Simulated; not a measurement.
Sb$_{2}$Au in space group Pa-3 (No. 205; Sb on 8c, Au on 4a) at seven volumes, r²SCAN (plane waves, PAW), atoms relaxed at each in a fixed cubic cell. One row is withheld.

```csv
V (Å³/atom),P (GPa)
23.166,9.79
23.929,5.92
24.693,2.69
25.457,0.00
26.220,?
26.984,-4.05
27.748,-5.54
```

### Question
Fit the shown pressures and predict the withheld one.

### Answer
Third-order Birch–Murnaghan: P = (3/2)B₀(x^(7/2) − x^(5/2))[1 + (3/4)(B′ − 4)(x − 1)] with x = (V₀/V)^(2/3). Least squares on the six rows gives V₀ = 25.460 Å³/atom, B₀ = 80.91 GPa, B′ = 5.27. At V = 26.220, x = 0.9806 and P = -2.20 GPa. The run itself gave -2.23 GPa.

The workflow started from a Materials Project entry (that database holds measured and hypothetical structures alike); the Crystallography Open Database files this formula in space group No. 205, but the cells were not matched. Whether it is the stable phase at ambient conditions was not checked. Symmetry was held in the r²SCAN relaxation; whether a distortion lowers the energy is not shown. Scalar-relativistic: spin–orbit coupling is off unless named, which matters more the heavier the elements.

Potentials: the later of the program's two PAW sets.
